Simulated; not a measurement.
CsSnBr3 (cubic perovskite)

```
CsSnBr3
1.0
    5.76450     0.00000     0.00000
    0.00000     5.76450     0.00000
    0.00000     0.00000     5.76450
Cs Sn Br
1 1 3
Direct
  0.00000   0.00000   0.00000
  0.50000   0.50000   0.50000
  0.00000   0.50000   0.50000
  0.50000   0.50000   0.00000
  0.50000   0.00000   0.50000
```

The slice is a {100} plane (indices of the conventional cell) through the point (0.500, 0.500, 0.000) (fractional), spanned by u = [100] and v = [010] in vectors of this cell: u (5.76 Å) and v (5.76 Å, at 90° to u). It covers one period; positions are fractions (u, v).

All values below come from PBEsol (plane waves to 420 eV, PAW, scalar-relativistic). k mesh 6×6×6. Near the nuclei the fields are pseudised (PAW); where an atom keeps semicore shells as valence, they peak there. CsSnBr3 was placed on the cubic-perovskite prototype, which is its known high-temperature phase; on cooling it distorts to lower symmetry. CsSnBr3 was relaxed with its symmetry unable to fall.

Around which element is the density of the lowest conduction band (whole band as if filled, smooth part) largest on this plane?

Br. Mean over a disc round each atom, of radius 0.45 times the shortest bond: Br 0.017, Cs 0.002 e/Å³.

Around which element is the density of the highest valence band (whole band, smooth part) largest on this plane?

Br. Mean over a disc round each atom, of radius 0.45 times the shortest bond: Br 0.019, Cs 0.000 e/Å³.

Predict the map of the electron localisation function (ELF) on the slice.


```
|xxxx8899997744000000000000004477999988xx|
|7788999988662200000000000000226688999988|
|9999999988440000000000000000004488999999|
|9999888855110000002222220000001155888899|
|8877664411000011557777775511000011446677|
|4444220000002277889999998877220000002244|
|1100000000117799999999999999771100000000|
|0000000000558899998877889999885500000000|
|000000002277999988xxxxxx8899997722000000|
|000000002277999977xxxxxx7799997722000000|
|000000002277999988xxxxxx8899997722000000|
|0000000000558899998877889999885500000000|
|1100000000117799999999999999771100000000|
|4444220000002277889999998877220000002244|
|8877664411000011557777775511000011446677|
|9999888855110000002222220000001155888899|
|9999999988440000000000000000004488999999|
|7788999988662200000000000000226688999988|
|xxxx8899997744000000000000004477999988xx|
|xxxx7799998844110000000000114488999977xx|
```
Scale: ten equal steps from 0.00 (start of '0') to 0.90 (end of '9'), in the order '0123456789'. Values: electron localisation function (ELF). The map has 20 points along u (two characters each, u = 0 at the left) and 20 along v (v = 0 in the bottom row). Points within 0.5 Å of a nucleus are blanked (x), as the pseudised field means little there.
